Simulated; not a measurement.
HgO:
```yaml
crystal:
  lattice:
    - [3.80886, 0.00000, 0.00000]
    - [-1.90443, 3.29857, 0.00000]
    - [0.00000, 0.00000, 9.01199]
  atoms:
    - { symbol: Hg, position: [0.79231, 0.00000, 0.66667] }
    - { symbol: Hg, position: [0.00000, 0.79231, 0.33333] }
    - { symbol: Hg, position: [0.20769, 0.20769, 0.00000] }
    - { symbol: O, position: [0.41468, 0.00000, 0.16667] }
    - { symbol: O, position: [0.00000, 0.41468, 0.83333] }
    - { symbol: O, position: [0.58532, 0.58532, 0.50000] }
```

Relaxed with PBE. Special points in fractions of this cell's reciprocal vectors: Γ (0.000, 0.000, 0.000); M (0.500, 0.000, 0.000); K (0.333, 0.333, 0.000); A (0.000, 0.000, 0.500); L (0.500, 0.000, 0.500); H (0.333, 0.333, 0.500).

Question: List the band energies nearest the valence-band maximum at these points for plane-wave PAW PBE.

Answer: In eV from the valence-band maximum; about four levels below and three above (degenerate sets whole), none deeper than 8.9 eV; points with the same levels are listed once.

| k | below | above |
|---|---|---|
| Γ | -1.44 -1.44 -0.19 -0.12 -0.12 | 1.62 3.71 3.71 |
| M | -1.38 -0.59 -0.34 -0.26 | 3.64 3.93 4.20 |
| K | -1.85 -1.85 -0.61 -0.51 -0.51 | 4.20 4.77 4.77 |
| A | -1.25 -1.25 -0.43 -0.06 -0.06 | 2.30 2.30 4.27 |
| L | -1.27 -0.88 -0.53 -0.23 | 3.29 4.19 4.21 |
| H | -1.66 -0.92 -0.92 -0.31 | 4.35 4.35 5.08 |

Space group P3_221. A made-up cell: these elements were put on the sites of a structure type; the Crystallography Open Database copy checked does not list it. COD files the formula under space group No. 44, 62, so this cell is another polymorph or a model. Its standing as an ambient phase is unchecked. The PBE relaxation kept the symmetry of its start; whether a distortion lowers the energy is not shown. The volume moved by 40 % from the start of the relaxation. A crystal of weakly bound chains computed without a dispersion correction: the cell and the soft elastic constants depend strongly on that. Scalar-relativistic: spin–orbit coupling is off unless named, which matters more the heavier the elements.

Potentials: the later of the program's two PAW sets.
